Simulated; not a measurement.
In the unnamed program at the PBEsol level (PAW), Si in the cubic phase (Fd-3m; Si on 32e) relaxes to a = 11.816 Å.

Electronic character: no gap, with almost no states at the Fermi level (zero-gap or semimetallic). HSE06 on the same cell gives 0.36 eV (a hybrid on a coarse mesh can open a false gap in a semimetal).

The bulk modulus is 277 kbar. The relaxed-ion elastic constants in GPa are C11 = 22.4, C12 = 30.2, C44 = 3.4.

The start of the workflow was typed in or built on a structure type. Its sites differ from those of the usual phase in this space group: another stacking or structure type. Symmetry was held in the PBEsol relaxation. At this level the phase is mechanically unstable. The volume moved by 42 % from the start of the relaxation. As this level gives no gap, shear constants depend on the k-mesh and smearing (Fermi–Dirac, 0.1 eV here).

Potentials: the later of the program's two PAW sets.
